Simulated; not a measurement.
Formation energies at 0 K from LDA (plane waves, PAW), against the elements in the same set-up, with no fitted corrections:

```tsv
phase	ΔH_f (eV/atom)
TaSe2, CdI2 type	-0.823
TaSe3, P2_1/m (Pearson symbol mP16)	-0.705
```

Task: Is Ta2Se, P4/nmm (Ta on 2c, Ta on 2c, Se on 2c) stable against these phases and the elements? Estimate its formation energy too.

Result: Its ΔH_f is -0.488 eV/atom. The lowest competing mixture is 0.50 TaSe2 + 0.50 Ta (fractions of atoms) at -0.412 eV/atom, so it lies 76 meV/atom below it and is stable within this set. The full set behind this holds at least three quarters of the ordered compounds of these elements in the selection from the Crystallography Open Database that was checked; others could change the result.

Not the usual ambient phase: TaSe2, CdI2 type. Standing as an ambient phase not checked: Ta2Se, P4/nmm (Ta on 2c, Ta on 2c, Se on 2c); TaSe3, P2_1/m (Pearson symbol mP16). Weakly bound layers, chains or molecules computed without a dispersion correction, so cells and soft constants are ill determined: Ta2Se, P4/nmm (Ta on 2c, Ta on 2c, Se on 2c); TaSe2, CdI2 type; TaSe3, P2_1/m (Pearson symbol mP16). All cells were relaxed under the symmetry of their starts (and spin orders); stability against distortions was not tested throughout. Rows with no word on spin ran without spin polarisation. Spin–orbit coupling is left out wherever it is not named.

Potentials: the later of the program's two PAW sets.

Formation energies count from the lowest solids of the elements computed at the same level, not from gases.
